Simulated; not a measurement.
In PBEsol (plane waves, PAW), IrC in the zinc blende structure (F-43m) relaxes to a = 4.580 Å. Ir has 4 nearest neighbours from 1.98 Å (tetrahedral); C has 4 nearest neighbours from 1.98 Å (tetrahedral). Against the elements it lies at 0.53 eV/atom, with no fitted shifts.

Electronic character: metallic (no gap). Gap from PBEsol with spin–orbit coupling: none (metallic).

The bulk modulus is 298 GPa. The relaxed-ion elastic constants in GPa are C11 = 366, C12 = 265, C44 = 108. The elastic constants imply a Debye temperature near 348 K. The highest mode at Γ lies at 81.2 meV.

The start of the workflow was typed in or built on a structure type; neither database checked (COD, Materials Project) lists it. Its standing as an ambient phase is unchecked. The cell was relaxed with PBEsol under the symmetry of its start; its stability against distortions is not shown here. No spin polarisation was allowed. Its formation energy is positive at this level, so the cell may be metastable or incomplete. As this level gives no gap, shear constants depend on the k-mesh and smearing (Fermi–Dirac, 0.1 eV here). The references are the lowest solids computed at this level, not always the standard phases. Spin–orbit coupling is left out wherever it is not named.

Potentials: the earlier of the program's two PAW sets. The files were generated under PBE; for other functionals the program regenerates the frozen cores, and for LDA and PBEsol the local potential too.
